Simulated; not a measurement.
The relaxed structure here is a generated cell of AlNi3: the first start was made by placing the elements on the sites of a structure type, and the end was not matched to a known phase here, so it may be hypothetical. Known forms of AlNi3 include space group No. 221.

A relaxed structure of AlNi$_{3}$. Space group R-3c (No. 167). Computed with PBEsol (plane waves to 420 eV, PAW, scalar-relativistic).

Space group R-3c, hexagonal axes (No. 167); a = b = 6.2787 Å, c = 7.8795 Å, α = β = 90.00°, γ = 120.00°

```
atom  site  symmetry       x       y       z
----  ----  --------  ------  ------  ------
Al      6b       -3.  0.0000  0.0000  0.0000
Ni     18e        .2  0.2446  0.2446  0.2500
```
(The calculation used a cell of 8 atoms; values per cell refer to that cell.)

Q: Predict the magnetic moment from PBEsol.

A: Zero (the starting moments vanished).

No spin polarisation in the result: the starting moments vanished. A magnetic state may lie lower.

The run could not lose the symmetry of its start: the end is stationary, and may be a saddle point rather than a minimum.
